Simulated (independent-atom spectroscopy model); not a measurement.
**Ion backscattering of SmGe₂Ir**

Material: SmGe₂Ir, density 10.402 g/cm³ (from a DFT-relaxed cell). Calculated for a thin film: kinematic factor at the mean atomic weight, Rutherford cross section in the laboratory frame with L'Ecuyer screening, area = atoms × cross section. Energy loss, isotope splitting and nuclear resonances are left out, resolution is ideal, and atoms about as light as the ion give no peak.

Conditions: 2 MeV ⁷Li ions, scattering angle 120°.

```csv
energy (keV),assignment,relative intensity,kinematic factor,cross section (b/sr)
1495,Ge,34.8,0.7477,5.21
1739,Sm,65.2,0.8693,19.5
1792,Ir,100.0,0.8962,29.9
```

Q: How do the shares of the listed intensity compare with the atomic fractions?

A: Ir: 50.0 % of the intensity, 25.0 % of the atoms; Sm: 32.6 % of the intensity, 25.0 % of the atoms; Ge: 17.4 % of the intensity, 50.0 % of the atoms. The Rutherford cross section grows roughly as Z².
